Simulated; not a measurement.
TiPbO₃ (cubic perovskite)

```xyz
5
Lattice="3.9355 0.0000 0.0000 0.0000 3.9355 0.0000 0.0000 0.0000 3.9355" Properties=species:S:1:pos:R:3 pbc="T T T"
Pb     0.0000     0.0000     0.0000
Ti     1.9678     1.9678     1.9678
O      0.0000     1.9678     1.9678
O      1.9678     1.9678     0.0000
O      1.9678     0.0000     1.9678
```

The slice is a {100} plane (indices of the conventional cell) through the point (0.500, 0.500, 0.500) (fractional), spanned by u = [100] and v = [010] in vectors of this cell: u (3.94 Å) and v (3.94 Å, at 90° to u). It covers one period; positions are fractions (u, v).

Calculation: r2SCAN (plane waves to 500 eV, PAW, scalar-relativistic). k mesh 8×8×8. These are valence fields of a PAW run, semicore shells included where kept as valence: close to a nucleus they are smooth pseudo fields. Spin-orbit coupling is left out, though Pb is heavy. The PAW data are the program's earlier set. This is a high-temperature form of TiPbO3. TiPbO3 is run without spin polarisation. TiPbO3 was relaxed with its symmetry unable to fall.

Three fields on this plane, each scaled to ten steps between its own extremes (0 low, 9 high; the total valence density on a logarithmic scale, the potential cut 8 eV below its top; x marks points blanked near nuclei; v = 0 in the bottom row):

Map A
```
|xxxxx327xxxxxxxxx723xxxx|
|xxxxx216xxxxxxxxx612xxxx|
|xxxx31169xxxxxxx96113xxx|
|xxx3101489xxxxx9841013xx|
|332100025899999852000123|
|221110012467776421001112|
|776642100123432100124667|
|xxx9852000011100002589xx|
|xxxx98410000000001489xxx|
|xxxxx962000000000269xxxx|
|xxxxx973100000001379xxxx|
|xxxxx974100000001479xxxx|
|xxxxx973100000001379xxxx|
|xxxxx962000000000269xxxx|
|xxxx98410000000001489xxx|
|xxx9852000011100002589xx|
|776642100123432100124667|
|221110012467776421001112|
|332100025899999852000123|
|xxx3101489xxxxx9841013xx|
|xxxx31169xxxxxxx96113xxx|
|xxxxx216xxxxxxxxx612xxxx|
|xxxxx327xxxxxxxxx723xxxx|
|xxxxx327xxxxxxxxx723xxxx|
```

Map B
```
|xxxxx989xxxxxxxxx989xxxx|
|xxxxx878xxxxxxxxx878xxxx|
|xxxx97679xxxxxxx97679xxx|
|xxx9755678xxxxx8765579xx|
|998754455678887655445789|
|887654334556665543345678|
|998765333334443333356789|
|xxx9754322222222234579xx|
|xxxx86532111111123568xxx|
|xxxxx753210000012357xxxx|
|xxxxx864210000012468xxxx|
|xxxxx864210000012468xxxx|
|xxxxx864210000012468xxxx|
|xxxxx753210000012357xxxx|
|xxxx86532111111123568xxx|
|xxx9754322222222234579xx|
|998765333334443333356789|
|887654334556665543345678|
|998754455678887655445789|
|xxx9755678xxxxx8765579xx|
|xxxx97679xxxxxxx97679xxx|
|xxxxx878xxxxxxxxx878xxxx|
|xxxxx989xxxxxxxxx989xxxx|
|xxxxx989xxxxxxxxx989xxxx|
```

Map C
```
|xxxxx001xxxxxxxxx100xxxx|
|xxxxx002xxxxxxxxx200xxxx|
|xxxx00034xxxxxxx43000xxx|
|xxx0002566xxxxx6652000xx|
|000002578888788887520000|
|000025689999999998652000|
|012357899999999999875321|
|xxx4689999999999999864xx|
|xxxx68999999999999986xxx|
|xxxxx899999999999998xxxx|
|xxxxx899999888999998xxxx|
|xxxxx799999888999997xxxx|
|xxxxx899999888999998xxxx|
|xxxxx899999999999998xxxx|
|xxxx68999999999999986xxx|
|xxx4689999999999999864xx|
|012357899999999999875321|
|000025689999999998652000|
|000002578888788887520000|
|xxx0002566xxxxx6652000xx|
|xxxx00034xxxxxxx43000xxx|
|xxxxx002xxxxxxxxx200xxxx|
|xxxxx001xxxxxxxxx100xxxx|
|xxxxx000xxxxxxxxx000xxxx|
```

Assign the maps to these fields: electron localisation function (ELF); valence electron density; electrostatic potential energy of an electron, from the cell's mean.

A is the electron localisation function (ELF); B is the valence electron density; C is the electrostatic potential energy of an electron, from the cell's mean.
